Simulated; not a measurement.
PbS (rock salt)

```yaml
crystal:
  lattice:
    - [0.00000, 2.95137, 2.95137]
    - [2.95137, 0.00000, 2.95137]
    - [2.95137, 2.95137, 0.00000]
  atoms:
    - { symbol: Pb, position: [0.00000, 0.00000, 0.00000] }
    - { symbol: S, position: [0.50000, 0.50000, 0.50000] }
```

Equation-of-state scan: isotropic scaling of the cell above, V₀ being its volume. Symmetry pins the atoms to their sites.

Calculation: PBEsol (plane waves to 420 eV, PAW, scalar-relativistic). k mesh 10×10×10 (Γ-centred), Fermi-Dirac smearing 0.05 eV. Energies are smeared free energies. Compression counts positive. PbS was relaxed with its symmetry unable to fall. Spin-orbit coupling is left out, though Pb is heavy. The PAW data are the program's earlier set. The relaxation of PbS began in Pnma and ended in this group. The zero of ΔE is the relaxed starting cell.

| V (Å³/atom) | ΔE (meV/atom) |
|---|---|
| 23.137 | 57.3 |
| 23.651 | 35.3 |
| 24.166 | withheld |
| 24.680 | 8.2 |
| 25.194 | 2.0 |
| 25.708 | 0.0 |
| 26.222 | 1.8 |
| 26.736 | 7.2 |
| 27.251 | 15.6 |
| 27.765 | 26.8 |
| 28.279 | 40.5 |

### Question
Fit a third-order Birch-Murnaghan form (E₀, V₀, B₀, B₀′ free) to the given rows and predict ΔE at V = 24.166.

### Answer
Least squares on the 10 given rows: ΔE = E₀ + (9V₀B₀/16)·y²·[2 + (B₀′ − 4)y], y = (V₀/V)^(2/3) − 1, with V₀ = 25.707 Å³/atom, B₀ = 59.53 GPa (160.2 GPa = 1 eV/Å³; the term in eV is multiplied by 1000), B₀′ = 4.21, E₀ = 0.01 meV/atom; root-mean-square residual 0.03 meV/atom. At 24.166 the fit gives 19.1 meV/atom; the calculation gives 19.2 meV/atom, so the interpolation is off by -0.1 (-0.5 %). For the pressure the fit gives 4.19 GPa against the computed 4.19 GPa.

(Under strain, the slope of the energy per volume gives the stress and its curvature an elastic modulus.)
